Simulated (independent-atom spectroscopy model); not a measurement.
X-ray reflectivity of B₄C / Co / Cu / GaN

Simulated: specular X-ray reflectivity by Parratt recursion with Névot-Croce roughness and Henke factors; no beam divergence or background; θ is the grazing angle of incidence, not 2θ. Photon energy 10000 eV; layers from the top.

```
layer  density (g/cm³)  thickness (nm)  roughness of its top (nm)
  B₄C             2.48            2.49                       0.69
   Co             8.88            6.94                       0.83
   Cu             8.65            3.08                       0.28
  GaN             6.15       substrate                       0.39
```

(θ (°), log₁₀ R): (0.100, -0.02), (0.150, -0.03), (0.200, -0.05), (0.250, -0.09), (0.300, -0.24), (0.350, -0.53), (0.400, -1.05), (0.450, -1.88), (0.500, -2.61), (0.550, -2.43), (0.600, -2.47), (0.650, -2.75), (0.700, -3.23), (0.750, -4.04), (0.800, -5.29), (0.850, -4.13), (0.900, -3.78), (0.950, -3.68), (1.000, -3.77), (1.050, -4.06), (1.100, -4.74), (1.150, -5.88), (1.200, -4.59), (1.250, -4.28), (1.300, -4.25), (1.350, -4.42), (1.400, -4.83), (1.450, -5.60), (1.500, -5.73), (1.550, -5.26), (1.600, -5.16), (1.650, -5.29), (1.700, -5.64), (1.750, -6.21), (1.800, -6.45), (1.850, -6.20), (1.900, -6.15), (1.950, -6.26), (2.000, -6.41), (2.050, -6.43), (2.100, -6.36), (2.150, -6.33), (2.200, -6.36), (2.250, -6.42), (2.300, -6.46), (2.350, -6.49), (2.400, -6.53), (2.450, -6.60), (2.500, -6.71), (2.550, -6.84), (2.600, -6.96), (2.650, -7.09), (2.700, -7.22), (2.750, -7.40), (2.800, -7.61), (2.850, -7.87), (2.900, -8.16), (2.950, -8.43), (3.000, -8.65), (3.050, -8.71)

The reflectivity stays below one half from 0.35° on. Away from its ends the grid shows 6 minima deeper than 0.02 in log₁₀ R, and log₁₀ R is -8.7 at 3.05°.
